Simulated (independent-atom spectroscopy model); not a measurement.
Calculated: specular X-ray reflectivity by Parratt recursion with Névot-Croce roughness and Henke factors; no beam divergence or background; θ is the grazing angle of incidence, not 2θ. Photon energy 8047.8 eV (λ = 1.5406 Å).

Q: A film of Sc lies on GaN (density 6.15 g/cm³, roughness 0.24 nm). What thickness, density and surface roughness give this curve?

```
θ (°)  log₁₀ R
  0.1    -0.03
 0.15    -0.04
  0.2    -0.06
 0.25    -0.10
  0.3    -0.18
 0.35    -1.13
  0.4    -1.77
 0.45    -1.73
  0.5    -1.78
 0.55    -1.92
  0.6    -2.13
 0.65    -2.41
  0.7    -2.80
 0.75    -3.41
  0.8    -4.74
 0.85    -4.03
  0.9    -3.49
 0.95    -3.29
    1    -3.23
 1.05    -3.27
  1.1    -3.38
 1.15    -3.58
  1.2    -3.89
 1.25    -4.38
  1.3    -5.26
 1.35    -5.08
  1.4    -4.50
 1.45    -4.23
  1.5    -4.13
 1.55    -4.12
  1.6    -4.19
 1.65    -4.34
  1.7    -4.58
 1.75    -4.94
  1.8    -5.47
 1.85    -5.69
  1.9    -5.28
 1.95    -5.00
    2    -4.86
 2.05    -4.81
```

A: The curve was made with thickness 8.45 nm, density 2.88 g/cm³ and roughness 0.46 nm. In a fit the fringe spacing fixes the thickness, the fringe contrast the density (the film is lighter than the substrate, whose critical angle can dominate), and the decay at high angle the roughness. Three successive clear minima on this grid, from 0.8° to 1.85°, give λ/(2Δsin θ) ≈ 8.4 nm without a refraction correction.
